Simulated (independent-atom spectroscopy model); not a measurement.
k-ratios are calculated against notional pure-element standards by Monte Carlo with 8000 tracks; absorption is included, secondary fluorescence is not, and H to Be give no line.

Problem. At 10 keV and take-off angle 52.5° a compound of density 10.406 g/cm³ gives the k-ratios Cm Mα 0.709, As Lα 0.200. It holds only these elements. What is its simplest formula?

Solution. The composition follows by iterating the matrix correction: CmAs, with mass fractions Cm 76.7 %, As 23.3 %. The matrix corrections, mass fraction over k-ratio, are Cm 1.08, As 1.16; the escaping fractions of the generated X-rays are Cm 0.94, As 0.62.

Run: 1.4 s of CPU time on 1 thread of Intel(R) Xeon(R) Processor @ 2.60GHz (shared host), peak memory 0.87 GiB. The time includes the standards where they had not yet been cached.
